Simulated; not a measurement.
Formation energies at 0 K from the unnamed program at the PBE level (PAW), against the elements in the same set-up, with no fitted corrections:

| phase | ΔH_f (eV/atom) |
|---|---|
| GeW, I4_1md (W on 4a, Ge on 4a) | 0.212 |
| GeW2, P4/nmm (W on 2a, W on 2c, Ge on 2c) | 0.350 |
| Ge2W, MoSi2 or CaC2 type | 0.072 |
| GeW3, Fm-3m (Ge on 4a, W on 4b, W on 8c) | 0.381 |

All four formation energies are positive, so at this level and 0 K each of these phases is unstable against decomposition into solid W and Ge. The full set behind this holds at least three quarters of the ordered compounds of these elements in the selection from the Crystallography Open Database that was checked; others could change the result.

Constructed cells (a structure type filled with these elements, in neither database checked): GeW3, Fm-3m (Ge on 4a, W on 4b, W on 8c); GeW, I4_1md (W on 4a, Ge on 4a); GeW2, P4/nmm (W on 2a, W on 2c, Ge on 2c). Standing as an ambient phase not checked: Ge2W, MoSi2 or CaC2 type. All cells were relaxed under the symmetry of their starts (and spin orders); stability against distortions was not tested throughout. Rows with no word on spin ran without spin polarisation. Spin–orbit coupling is left out wherever it is not named.

Potentials: the later of the program's two PAW sets.

Formation energies count from the lowest solids of the elements computed at the same level, not from gases.
